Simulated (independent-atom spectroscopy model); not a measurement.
## LiScF₄: ion backscattering

Material: LiScF₄, density 3.399 g/cm³ (from a cell in the Crystallography Open Database). Calculated for a thin film: kinematic factor at the mean atomic weight, Rutherford cross section in the laboratory frame with L'Ecuyer screening, area = atoms × cross section. Energy loss, isotope splitting and nuclear resonances are left out, resolution is ideal, and atoms about as light as the ion give no peak.

Conditions: 1 MeV ⁴He ions, scattering angle 160°.

| energy (keV) | assignment | relative intensity | kinematic factor | cross section (b/sr) |
| --- | --- | --- | --- | --- |
| 77 | Li | 0.97 | 0.0773 | 0.0230 |
| 436 | F | 68.7 | 0.4360 | 0.409 |
| 707 | Sc | 100.0 | 0.7073 | 2.38 |
